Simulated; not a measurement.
SiC:
```
CELL_PARAMETERS angstrom
      0.00000     2.02769     2.02769
      2.02769     0.00000     2.02769
      2.02769     2.02769     0.00000
ATOMIC_POSITIONS crystal
  Si 0.50000 0.50000 0.50000
  C  0.00000 0.00000 0.00000
```

Relaxed with PBE. Special points in fractions of this cell's reciprocal vectors: Γ (0.000, 0.000, 0.000); X (0.500, 0.000, 0.500); U (0.625, 0.250, 0.625); K (0.375, 0.375, 0.750); L (0.500, 0.500, 0.500); W (0.500, 0.250, 0.750).

### Question
List the band energies nearest the Fermi level at these points for the unnamed program at the PBE level (PAW).

### Answer
In eV from the Fermi level; about four levels below and three above (degenerate sets whole), none deeper than 8.9 eV; … stands for higher levels left out; points with the same levels are listed once.

```csv
k,below,above
Γ,–,0.04 0.04 0.04
X,-4.24 -4.24 -0.92,2.59 …
U,-8.75 -8.33 -3.41,1.22 7.55 …
L,-0.99 -0.99,5.29 5.29 …
W,-7.83 -7.83 -7.06,4.65 7.93 …
```

Space group Fm-3m (rock salt). This is a known high-pressure phase of the composition, computed here at zero pressure and temperature. Symmetry was held in the PBE relaxation; its stability against distortions is not shown here. Its formation energy is positive at this level, so the cell may be metastable or incomplete.

Potentials: the later of the program's two PAW sets.
